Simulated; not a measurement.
Property card for ZnCu

ZnCu:
```cif
data_Cu8Zn8
_chemical_formula_sum 'Cu8 Zn8'
_space_group_name_H-M_alt 'Fd-3m :1'
_space_group_IT_number 227
_space_group_name_Hall 'F 4d 2 3 -1d'
_cell_length_a 5.82071
_cell_length_b 5.82071
_cell_length_c 5.82071
_cell_angle_alpha 90.000
_cell_angle_beta 90.000
_cell_angle_gamma 90.000
loop_
_atom_site_label
_atom_site_type_symbol
_atom_site_symmetry_multiplicity
_atom_site_Wyckoff_symbol
_atom_site_fract_x
_atom_site_fract_y
_atom_site_fract_z
_atom_site_occupancy
Cu1 Cu 8 b 0.50000 0.50000 0.50000 1
Zn1 Zn 8 a 0.00000 0.00000 0.00000 1
```
(The calculation used a cell of 4 atoms; values per cell refer to that cell.)

Space group Fd-3m (No. 227); conventional cell a = 5.8207 Å, b = 5.8207 Å, c = 5.8207 Å, α = 90.00°, β = 90.00°, γ = 90.00°.

Method: PBEsol (plane waves, PAW). Structure relaxed to zero pressure with the same functional. Other levels are named where they apply.

Cell and energy:

Volume per atom: 12.33 Å³
Density: 8.68 g/cm³
Formation energy from the elements (no fitted shifts): -0.064 eV/atom

Electronic structure:

* **Electronic character**: metallic (no gap)
* **Density of states at the Fermi level**: 0.25 states/eV per atom (mean over ±0.08 eV)

Mechanics:

Bulk modulus (Birch–Murnaghan fit): 135 GPa
Pressure derivative B′: 5.0
Elastic constants (relaxed ions, GPa): C11 = 136, C12 = 136, C44 = 99.1
Mechanical stability: marginal (the smallest eigenvalue of C is near zero)

Phonons:

* **Highest zone-centre frequency**: 214 cm^-1
* **Zone-centre stability**: no imaginary mode at Γ

The start of the workflow was typed in or built on a structure type; neither database checked (COD, Materials Project) lists it. It is not the phase usual at ambient conditions (space group No. 221). Symmetry was held in the PBEsol relaxation. The run is not spin-polarised. As this level gives no gap, shear constants depend on the k-mesh and smearing (Fermi–Dirac, 0.1 eV here). As this level gives no gap, phonon frequencies hold no LO–TO term and depend on the k-mesh and smearing (Fermi–Dirac, 0.1 eV here). The references are the lowest solids computed at this level, not always the standard phases.

Potentials: the earlier of the program's two PAW sets. The files were generated under PBE; for other functionals the program regenerates the frozen cores, and for LDA and PBEsol the local potential too.
